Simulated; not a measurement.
## AcSn2 (AlB2-type structure)

Level of theory: DFT, LDA, scalar-relativistic, no spin polarisation; plane waves to 600 eV with PAW datasets, 8×8×8 k-mesh, Gaussian smearing of 0.05 eV; PAW files: the program's generated set soft_2.

```xyz
3
Lattice="4.9841 0.0000 0.0000 -2.4921 4.3164 0.0000 0.0000 0.0000 4.2573" Properties=species:S:1:pos:R:3 pbc="T T T"
Ac    0.0000    0.0000    0.0000
Sn    0.0000    2.8776    2.1287
Sn    2.4921    1.4388    2.1287
```

The cell came from substitution into a structure type; no database entry of this phase was matched, which doesn't show that none exists.

Q: Which orbitals carry the states at the Fermi level, and how many states are there?

A: Within 0.1 eV of it: Sn 5p 38 %, Ac 6d 36 %, Sn 5s 15 % (shares among the projected shells; no valence p shell of Ac is among them). The density of states at the Fermi level is about 2 states/eV per cell, averaged over 0.3 eV.

Density of states (tetrahedra, averaged over 0.5 eV; states/eV per cell of 3 atoms; energy in eV from the Fermi level; projections on Löwdin-orthogonalised atomic orbitals, summed over sites):

```csv
E,total,Ac 5f,Ac 6d,Sn 5p,Sn 5s,Ac 7s
-5.60,0.4,0.0,0.0,0.1,0.2,0.0
-5.10,0.3,0.0,0.0,0.1,0.2,0.0
-4.60,0.3,0.0,0.0,0.1,0.1,0.0
-4.10,0.5,0.0,0.1,0.3,0.1,0.1
-3.60,1.5,0.0,0.2,1.0,0.1,0.1
-3.10,2.0,0.1,0.3,1.4,0.0,0.1
-2.60,1.3,0.0,0.3,0.9,0.0,0.0
-2.10,1.2,0.0,0.2,0.8,0.0,0.1
-1.60,2.3,0.1,0.7,1.3,0.1,0.1
-1.10,2.7,0.1,1.0,1.3,0.2,0.0
-0.60,1.3,0.1,0.5,0.6,0.1,0.0
-0.10,1.9,0.1,0.6,0.7,0.3,0.1
0.40,1.6,0.2,0.6,0.6,0.2,0.0
0.90,1.7,0.2,0.7,0.7,0.1,0.0
1.40,2.2,0.3,1.0,0.7,0.1,0.1
1.90,2.7,0.4,1.3,0.6,0.1,0.2
2.40,2.4,0.5,1.0,0.5,0.1,0.2
2.90,2.9,0.6,1.4,0.4,0.2,0.2
3.40,4.1,1.1,1.8,0.5,0.2,0.3
3.90,4.7,2.1,1.4,0.6,0.2,0.2
4.40,5.9,3.6,1.1,0.6,0.2,0.2
4.90,9.8,7.5,1.0,0.5,0.3,0.2
```

The calculation's cell holds 49 valence electrons, an odd number. Without magnetic order each band takes two, so one stays part-filled and the crystal must be a metal.

These numbers lack spin–orbit coupling.

Time and hardware: the LDA single point behind this (3 atoms in its input) took 34 s of wall time on 4 threads (processor not recorded). The program was a development build.
